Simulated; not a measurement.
# A decomposition energy, worked out: RbB2Ru

Method: DFT PBE, scalar-relativistic, plane waves, PAW. All cells share a 420 eV cutoff and Γ-centred k meshes spaced at most about 0.3 Å⁻¹ (about 0.25 or finer for metals, 2π included). No spin polarisation.

The zero of energy is the elements' standard structures at the same level; no fitted shifts are applied.

Temperature and zero-point effects are left out.

A trial structure of RbB2Ru (reached from: a relaxed cell, shaken at random and relaxed again; relaxed: space group Amm2 (No. 38), a = 3.103 Å, b = 3.370 Å, c = 12.850 Å) has a formation energy of 0.372 eV/atom. It holds B–B chains (shortest 1.69 Å). At its composition the lowest mixture among the elements and 4 reference phases computed alike (others may be missing) consists of these:

```
      phase             source  ΔE_f (eV/atom)
 Rb (solid)            element          -0.002
B2Ru (Pmmn)  Materials Project          -0.288
```

The lowest database cell of Rb (-0.002) lies slightly below the reference, hence the non-zero entry.

Problem. Write the balanced decomposition and find its energy per atom, per formula unit and per mole of formula units.

Solution. Balancing Rb, B and Ru gives RbB2Ru → Rb + B2Ru. The left side holds 4 atoms, and the products take 1/4 (Rb) and 3/4 (B2Ru) of them. The mixture therefore lies at 1/4 × (-0.002) + 3/4 × (-0.288) = -0.217 eV/atom. The reaction energy is -0.217 − (0.372) = -0.589 eV/atom. Times 4 atoms that is -2.356 eV per RbB2Ru, and times 96.485 it is -227 kJ per mole of RbB2Ru. Decomposition is downhill, so the trial structure is unstable against this mixture.
